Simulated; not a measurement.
MgAl2O4 (spinel, Fd-3m) under volume change, PBEsol (plane waves, PAW), atoms relaxed in a fixed cubic cell at each volume.

| V (Å³/atom) | E − E(relaxed) (meV/atom) | P (GPa) | gap on the k-mesh (eV) |
|---|---|---|---|
| 8.652 | 53.5 | 21.66 | 6.14 |
| 8.937 | 22.6 | 13.31 | 5.82 |
| 9.223 | 5.4 | 6.16 | 5.51 |
| 9.508 | 0.0 | 0.01 | 5.22 |
| 9.793 | 4.8 | -5.28 | 4.94 |
| 10.078 | 18.4 | -9.82 | 4.68 |
| 10.364 | 39.4 | -13.72 | 4.43 |

What does a third-order Birch–Murnaghan fit give for V₀, B₀ and B′?

V₀ = 9.51 Å³/atom, B₀ = 190 GPa, B′ = 4.0.

How does the gap respond to pressure near equilibrium?

dE_g/d ln V ≈ -9.5 eV, so dE_g/dP = −(dE_g/d ln V)/B₀ ≈ 50 meV/GPa (for the gap sampled on this mesh).

Symmetry was held in the PBEsol relaxation; phonons on a q-mesh show no instability.

Potentials: the earlier of the program's two PAW sets. The files were generated under PBE; for other functionals the program regenerates the frozen cores, and for LDA and PBEsol the local potential too.
